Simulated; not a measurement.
Settings compared: AlCu₅

Run with:

```bash
dft run input.yaml --threads 1 --pin off --max-ram 2560MiB --backend cpu --events-out ev --progress --plain --runs-dir out
```

The input file (plane waves):

```yaml
crystal:
  lattice:
    - [4.675156, 0.0, 0.0]
    - [-2.337578, 4.048808, 0.0]
    - [0.0, 0.0, 3.785368]
  atoms:
    - { symbol: Al, position: [0.0, 0.0, 0.0] }
    - { symbol: Cu, position: [0.3333, 0.6667, 0.0] }
    - { symbol: Cu, position: [0.6666, 0.3333, 0.0] }
    - { symbol: Cu, position: [0.5, 0.0, 0.5] }
    - { symbol: Cu, position: [0.5, 0.5, 0.5] }
    - { symbol: Cu, position: [0.0, 0.5, 0.5] }
  symmetry: { tolerance: 0.0003 }
kpoints:
  mp_grid: { grid: [5, 5, 5], shift: [0, 0, 0] }
magnetization:
  spin_polarized: false
scf:
  occupations: { method: gaussian, width: 0.0559 }
hamiltonian:
  pseudopotentials: { kind: paw }
  xc: r2scan
basis:
  ecutwfc: 500
output:
  forces: true
  stress: true
  eigenvalues: true
```

Origin of the cell: a known structure type with other elements, at an estimated volume, so it need not be a known compound.

Output of this run (shortened):

```
Warning: the atoms were moved onto the symmetric positions of the space group found under crystal.symmetry.tolerance 3.0e-4 (fractional; no operation is sought that the atoms, as they stand i […]
Pseudopotentials: kind: paw
Pseudopotential: Al, paw, valence charge 3, recommended cutoff 500 eV (meta_gga), Al.paw
Pseudopotential: Cu, paw, valence charge 19, recommended cutoff 500 eV (meta_gga), Cu.paw
Functional definition: r2SCAN
  exchange = r2scan_x(k0 = k0, k1 = k1, a1 = a1)
  correlation = r2scan_c
Crystal: 6 atoms, lattice volume = 71.653 Å³
Basis set: ecut = 500 eV, 1843 PW (Γ), exchange–correlation on 144×144×120 points (64 copies of the dense FFT grid, shifted against one another)
Bands: 59, of which v1, the nominal top of the filled ones, is band 49 counted from 1 (48 counted from 0)
Symmetry: 24 space group operations
[… 8 lines left out …]
Initial density: superposition of atomic densities (neutral atoms: chi_scale 0, normalization atom), corrected by the library's trained network
Functional: x = r2scan, c = r2scan; τ floored in thin density (d = 2e-4 eV/Å³)
SCF iter   1: F=—  HF=-33695.552880 eV  Δρ=3.77e-2  dr2=6.06e-1  dr2_τ=7.14e-3  defer=11
SCF iter   2: F=—  HF=-33695.508461 eV  Δρ=1.22e-2  dr2=4.29e-2  dr2_τ=5.68e-3  defer=62
SCF iter   3: F=—  HF=-33695.469754 eV  Δρ=8.68e-3  dr2=4.59e-2  dr2_τ=1.81e-4  defer=62
SCF iter   4: F=—  HF=-33695.460589 eV  Δρ=3.39e-3  dr2=7.44e-3  dr2_τ=6.05e-5  defer=62
SCF iter   5: F=—  HF=-33695.459545 eV  Δρ=1.60e-3  dr2=1.59e-3  dr2_τ=1.12e-5  defer=62
[… 2 lines left out …]
SCF iter   8: F=—  HF=-33695.460795 eV  Δρ=7.72e-5  dr2=6.78e-6  dr2_τ=2.75e-8  defer=62
SCF iter   9: F=—  HF=-33695.460799 eV  Δρ=7.88e-5  dr2=3.65e-6  dr2_τ=1.24e-8  defer=62
SCF iter  10: F=—  HF=-33695.460800 eV  Δρ=6.40e-6  dr2=4.44e-8  dr2_τ=1.98e-9
SCF iter  11: F=—  HF=-33695.460800 eV  Δρ=1.92e-5  dr2=1.76e-7  dr2_τ=6.41e-10
SCF iter  12: F=-33695.460800 eV  HF=-33695.460800 eV  Δρ=5.66e-6  dr2=1.55e-8  dr2_τ=1.51e-10
SCF 1 converged in 12 iterations: F = -33695.460800 eV  dr2 = 1.55e-8
SCF converged after 12 iterations
Free energy (F): -33695.460800 eV
Harris-Foulkes:  -33695.460800 eV  (|F-HF|=1.67e-8)
Internal energy: -33695.451207 eV  (E = F + TS)
E sigma→0 (E₀):  -33695.456003 eV
Entropy (-TS):   -0.009593 eV (-1.599 meV/atom)
Fermi energy:    15.834082 eV
--- Per-component energies (eV) ---
  E_band       = -2009.027448
  E_kinetic    = 1530.128734
  E_local      = -24677.664822  (includes V_loc(G=0)·N_el)
  E_nonlocal   = 1978.690176
  E_hartree    = 11109.124236
  E_xc         = -461.337165
  E_vxc        = -664.369800  (∫ρ·V_xc dr)
  E_paw        = -8854.488647  (= ΣΔE_a)
  E_vpaw       = -2441.688527  (= ΣTr[D̂ρ^β])
  E_aug_tail   = 0.000672  (compensation charges beyond the density's cutoff)
  E_vtau       = 47.641389  (kinetic-family band-sum trace: ∫τ·v_τ [+ j·A + Jᵃ·Aᵃ] dr)
  E_ewald      = -14318.338742
  E_core_change = -1.565648  (= ΣΔE_core)
  E_smearing   = -0.009593  (= −TS)
  Σ components = -33695.460800   (vs F -33695.460800, Δ=0.00e0)
--- Forces (eV/Å), atoms counted from 1 ---
  atom   1  Al     0.000000     0.000000     0.000000
  atom   2  Cu    -0.000000    -0.000000     0.000000
  atom   3  Cu    -0.000000     0.000000    -0.000000
  atom   4  Cu     0.000000     0.000000     0.000000
  atom   5  Cu     0.000000     0.000000     0.000000
  atom   6  Cu     0.000000    -0.000000     0.000000
  max |Σ_I F_I| component: 1.85e-17 eV/Å
--- Stress (GPa, compression-positive) ---
       11.746367      -0.000000       0.000000
       -0.000000      11.746367       0.000000
        0.000000       0.000000      27.118736
  P = ⅓ Tr σ = 16.8705 GPa (168.705 kbar)
```

The same input was run again with these changes:

1. `hamiltonian.dispersion` default → d3bjatm
2. `scf.convergence.dr2_threshold` default → 1.0e-09; `accuracy` default → high
3. `kpoints.mp_grid.grid` [5, 5, 5] → [3, 3, 3]; `hamiltonian.xc` r2scan → revpbe; `scf.algorithm` default → density_mixing
4. `kpoints.mp_grid.grid` [5, 5, 5] → [3, 3, 3]

| run | end | SCF iterations | P (GPa) | max force component (eV/Å) | moment (μB) | ΔE(σ→0) (meV/atom) |
| --- | --- | --- | --- | --- | --- | --- |
| base | converged | 12 | 16.87 | 0.000 | – | 0 |
| 1 | converged | 12 | 15.05 | 0.000 | – | – |
| 2 | converged | 14 | 16.87 | 0.000 | – | 0.00 |
| 3 | converged | 9 | 26.78 | 0.000 | – | – |
| 4 | converged | 10 | 17.33 | 0.000 | – | 67.35 |

Energies are compared only where functional, datasets, charge and starting cell are the same.

Not properties of the system: run 3 (too coarse or loose: `kpoints.mp_grid.grid` = [3, 3, 3]), run 4 (too coarse or loose: `kpoints.mp_grid.grid` = [3, 3, 3]).

Caveats of the base run: no moments, though an odd count or open d shells may carry them; the k mesh is coarse if the cell is a metal.

Run 3: forces of this functional can be a tenth off on datasets made under PBE.

The base run ran for 6.8 s of wall time on 1 CPU thread(s) of a shared host, from the program's own first density.
